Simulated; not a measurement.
**Question.** Band gap from PBE minus that from PBE+D3(BJ) (eV), each on its own relaxed cell (plane waves, PAW; no spin–orbit coupling, no Hubbard U), over 20 phases of the class «sulfides, selenides and tellurides»: what sign and size do you expect?

**Answer.** Mean 0.44 eV, median 0.39 eV, mean absolute 0.44 eV; eight in ten lie between 0.13 and 0.69 eV, and 100 % are above zero.

Some cases that may be named, with their rank among the 20 from the lowest: PbSe, rock salt 0.13 eV (rank 2); PbS, rock salt 0.13 eV (rank 3); Te2Mo, P6_3/mmc (Mo on 2c, Te on 4f) 0.37 eV (rank 10); HfS2, CdI2 type 0.40 eV (rank 11); SiSe2, Ibam (Se on 8j, Si on 4a) 0.73 eV (rank 19); WS2, P6_3/mmc (W on 2c, S on 4f) 0.74 eV (rank 20).

The phases are those computed here (of each formula those with measured values and the lowest at some level), not a balanced benchmark, and neither functional is the truth. Pairs that end in unlike spin orders or unlike minima (c/a over 6 % apart, 30 % for weakly bound crystals), magnets with 4f shells, solids of gases and phases set aside for tests are left out.

Of the six named, four are weakly bound layers or chains, and three of these relaxed far from the usual cell with PBE.

Relaxed far from the usual cell of the phase: HfS2, CdI2 type with PBE; SiSe2, Ibam (Se on 8j, Si on 4a) with PBE; WS2, P6_3/mmc (W on 2c, S on 4f) with PBE. Weakly bound layers, chains or molecules computed without a dispersion correction, so cells and soft constants are ill determined: Te2Mo, P6_3/mmc (Mo on 2c, Te on 4f) with PBE; HfS2, CdI2 type with PBE; SiSe2, Ibam (Se on 8j, Si on 4a) with PBE; WS2, P6_3/mmc (W on 2c, S on 4f) with PBE. All cells were relaxed under the symmetry of their starts (and spin orders); stability against distortions was not tested throughout. Named crystals with no word on spin ran without spin polarisation. Scalar-relativistic: spin–orbit coupling is off unless named, which matters more the heavier the elements.

Potentials: the later of the program's two PAW sets.

The program is a plane-wave DFT code.
